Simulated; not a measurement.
An elastic tensor (GPa, Voigt order, standard axes) from PBEsol in a plane-wave PAW code:

```
 323   157   191   0.0   0.0   0.0
 157   323   191   0.0   0.0   0.0
 191   191   344   0.0   0.0   0.0
 0.0   0.0   0.0   114   0.0   0.0
 0.0   0.0   0.0   0.0   114   0.0
 0.0   0.0   0.0   0.0   0.0  83.0
```

Which compound is it?
A) GeMo2C, P6_3/mmc (Ge on 2d, Mo on 4f, C on 2a)
B) MgO, P6_3/mmc (Mg on 2c, O on 2d)
C) SnGe, P-6m2 (Sn on 1a, Ge on 1f)
D) WC, P-6m2 (W on 1a, C on 1f)

A, GeMo2C, P6_3/mmc (Ge on 2d, Mo on 4f, C on 2a)

The start of the workflow was typed in or built on a structure type; neither database checked (COD, Materials Project) lists it. Its standing as an ambient phase is unchecked. The cell was relaxed with PBEsol under the symmetry of its start; whether a distortion lowers the energy is not shown. No spin polarisation was allowed. As this level gives no gap, shear constants depend on the k-mesh and smearing (Fermi–Dirac, 0.1 eV here).

Potentials: the earlier of the program's two PAW sets. The files were generated under PBE; for other functionals the program regenerates the frozen cores, and for LDA and PBEsol the local potential too.
